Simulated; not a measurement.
Rb₃InF₆ in space group Fm-3m (No. 225; Rb on 8c, Rb on 4b, In on 4a, F on 24e) under volume change, r²SCAN in a plane-wave PAW code, atoms relaxed at each volume in a fixed cubic cell.

```
V (Å³/atom)  E − E(relaxed) (meV/atom)  P (GPa)  gap on the k-mesh (eV)
-----------  -------------------------  -------  ----------------------
18.650                               …        …                       …
19.265                               …        …                       …
19.880                             2.2     1.18                    6.07
20.495                             0.0     0.00                    6.01
21.109                             1.9    -0.96                    5.95
21.724                             7.2    -1.75                    5.89
22.339                            15.2    -2.39                    5.83
```

Task: Some entries are withheld; supply them.

Result: 
- 18.650, E − E(relaxed) (meV/atom): 22.8
- 18.650, P (GPa): 4.38
- 18.650, gap on the k-mesh (eV): 6.19
- 19.265, E − E(relaxed) (meV/atom): 9.4
- 19.265, P (GPa): 2.63
- 19.265, gap on the k-mesh (eV): 6.13

Task: What does a third-order Birch–Murnaghan fit give for V₀, B₀ and B′?

Result: V₀ = 20.50 Å³/atom, B₀ = 35.5 GPa, B′ = 5.7.

Task: How does the gap respond to pressure near equilibrium?

Result: dE_g/d ln V ≈ -2.0 eV, so dE_g/dP = −(dE_g/d ln V)/B₀ ≈ 56 meV/GPa (for the gap sampled on this mesh).

The workflow started from a Materials Project entry (that database holds measured and hypothetical structures alike); the Crystallography Open Database copy checked does not list it. Its standing as an ambient phase is unchecked. The r²SCAN relaxation kept the symmetry of its start; its stability against distortions is not shown here. Spin–orbit coupling is left out wherever it is not named.

Potentials: the later of the program's two PAW sets.
